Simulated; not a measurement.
**TiH: rattling a relaxed structure**

The structure comes from a generated guess, relaxed at this level; another structure or a mixture of phases may lie lower.

Theory: DFT PBE, scalar-relativistic, plane waves, PAW. Cutoff 420 eV; k points 12×12×8 on the computed 4-atom cell (Γ-centred); Gaussian smearing, width 0.10 eV; no spin polarisation.

The cell below (4 atoms, space group P4/nmm (No. 129)) is relaxed within its symmetry.

```yaml
crystal:
  lattice:
    - [2.77889, 0.00000, 0.00000]
    - [0.00000, 2.77889, 0.00000]
    - [0.00000, 0.00000, 4.83232]
  atoms:
    - { symbol: Ti, position: [0.00000, 0.50000, 0.74781] }
    - { symbol: Ti, position: [0.50000, 0.00000, 0.25219] }
    - { symbol: H, position: [0.00000, 0.50000, 0.33091] }
    - { symbol: H, position: [0.50000, 0.00000, 0.66909] }
```

For the test a repeat of it with 8 atoms (edges 2.78, 4.83, 5.56 Å) was strained at random (σ = 1.5 % a component), the atoms were moved at random (σ = 0.10 Å), and all was relaxed again on a coarse 8×4×4 mesh (in the run’s order of axes) with 0.20 eV smearing, with no symmetry imposed.

The cell is a metal run without spin; a magnetic state may lie lower.

Question: Is the structure stable against such a distortion?

Answer: It returns, within 1 meV/atom of the unmoved cell on that mesh and with the same symmetry when read at 0.1 Å. No instability shows in this cell; modes of other wave vectors, which need another repeat, aren't tested.

Wall times, where recorded: PBE single point (8 atoms), 10 s; PBE cell relaxation (2 runs, 4 to 8 atoms), 61 s to 4 min each. They ran on one thread of Intel Xeon at 2.5 GHz (Skylake/Cascade Lake). Launch command: `dft run input.yaml --threads 1 --pin off --max-ram 2560MiB --backend cpu --events-out ev --progress --plain --runs-dir out`. Each time covers all that its run computed. The hosts were shared with other jobs. The program was a development build.
